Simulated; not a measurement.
Relaxed-ion elastic tensor of GaAs in space group Pa-3 (No. 205; Ga on 8c, As on 8c) in GPa (Voigt order), the unnamed program at the PBEsol level (PAW); density 5.78 g/cm³, 20.77 Å³ per atom.

```
 123  39.0  39.0   0.0   0.0   0.0
39.0   123  39.0   0.0   0.0   0.0
39.0  39.0   123   0.0   0.0   0.0
 0.0   0.0   0.0  45.3   0.0   0.0
 0.0   0.0   0.0   0.0  45.3   0.0
 0.0   0.0   0.0   0.0   0.0  45.3
```

### Question
Is the crystal mechanically stable?

### Answer
Yes: the smallest eigenvalue of C is 45.3 GPa.

### Question
Work out the Voigt, Reuss and Hill averages.

### Answer
K_V = 67.2, K_R = 67.2, K_H = 67.2; G_V = 44.1, G_R = 44.0, G_H = 44.0 GPa.

### Question
Give Young's modulus, Poisson's ratio, Pugh's ratio and the universal anisotropy index.

### Answer
E = 9KG/(3K + G) = 108 GPa; ν = 0.23; K/G = 1.52 (brittle by the Pugh limit of 1.75); A_U = 5G_V/G_R + K_V/K_R − 6 = 0.01.

### Question
Estimate the sound speeds and the Debye temperature.

### Answer
v_l = √((K + 4G/3)/ρ) = 4670 m/s, v_t = √(G/ρ) = 2760 m/s, mean 3060 m/s; Θ = (h/k)(3n/4πV)^(1/3) v_m = 331 K.

### Question
Give the Zener ratio and Young's modulus along [100], [110] and [111].

### Answer
A = 2C44/(C11 − C12) = 1.07; 1/E = S11 − 2(S11 − S12 − S44/2)Γ with Γ = 0, 1/4, 1/3 gives 105, 109, 111 GPa.

The first step of the workflow began from a Materials Project structure, measured or hypothetical; the Crystallography Open Database copy checked does not list it. It is not the phase usual at ambient conditions (space group No. 216). The cell was relaxed with PBEsol under the symmetry of its start; its stability against distortions is not shown here. As this level gives no gap, shear constants depend on the k-mesh and smearing (Fermi–Dirac, 0.1 eV here).

Potentials: the later of the program's two PAW sets.
